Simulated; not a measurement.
A decomposition energy, worked out: SiGe4W

All numbers below come from DFT PBE, scalar-relativistic, plane waves, PAW. All cells share a 420 eV cutoff and Γ-centred k meshes spaced at most about 0.3 Å⁻¹ (about 0.25 or finer for metals, 2π included). No spin polarisation.

The zero of energy is the elements' standard structures at the same level; no fitted shifts are applied.

Temperature and zero-point effects are left out. Spin–orbit coupling, which can matter for W, is left out.

A trial structure of SiGe4W (reached from: a relaxed cell, shaken at random and relaxed again; relaxed: space group P1 (No. 1), a = 4.917 Å, b = 4.983 Å, c = 6.503 Å, α = 93.9°, β = 96.4°, γ = 95.2°) has a formation energy of 0.488 eV/atom. It holds Ge–Ge pairs (shortest 2.52 Å). At its composition the lowest mixture among the elements and 9 reference phases computed alike (others may be missing) consists of these:

| phase | source | ΔE_f (eV/atom) |
| --- | --- | --- |
| Ge (solid) | element | -0.003 |
| W (solid) | element | 0.000 |
| Si2W (I4/mmm) | Materials Project | -0.339 |

The lowest database cell of Ge (-0.003) lies slightly below the reference, hence the non-zero entry.

Question: Write the balanced decomposition and find its energy per atom, per formula unit and per mole of formula units.

Answer: Balancing Si, Ge and W gives 2 SiGe4W → 8 Ge + W + Si2W. The left side holds 12 atoms, and the products take 8/12 (Ge), 1/12 (W) and 3/12 (Si2W) of them. The mixture therefore lies at 8/12 × (-0.003) + 1/12 × (0.000) + 3/12 × (-0.339) = -0.087 eV/atom. The reaction energy is -0.087 − (0.488) = -0.575 eV/atom. Times 6 atoms that is -3.450 eV per SiGe4W, and times 96.485 it is -333 kJ per mole of SiGe4W. Decomposition is downhill, so the trial structure is unstable against this mixture.
